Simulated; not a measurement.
CdS (NiAs type, P6_3/mmc) under volume change, plane-wave PAW HSE06, shape and atoms relaxed at each volume.

| V (Å³/atom) | E − E(relaxed) (meV/atom) | P (GPa) | gap on the k-mesh (eV) |
|---|---|---|---|
| 18.733 | 49.4 | 9.31 | 1.97 |
| 19.350 | 20.7 | 5.68 | 1.95 |
| 19.968 | 4.9 | 2.61 | 1.79 |
| 20.585 | 0.0 | 0.00 | 1.64 |
| 21.203 | 4.3 | -2.19 | 1.50 |
| 21.820 | 16.4 | -4.04 | 1.36 |
| 22.438 | 35.1 | -5.61 | 1.22 |

Task: What does a third-order Birch–Murnaghan fit give for V₀, B₀ and B′?

Result: V₀ = 20.59 Å³/atom, B₀ = 79.4 GPa, B′ = 4.6.

A made-up cell: these elements were put on the sites of a structure type; neither database checked (COD, Materials Project) lists it. It is not the phase usual at ambient conditions (space group No. 186, 216). Symmetry was held in the HSE06 relaxation; whether a distortion lowers the energy is not shown. Spin–orbit coupling is left out wherever it is not named.

Potentials: the later of the program's two PAW sets.
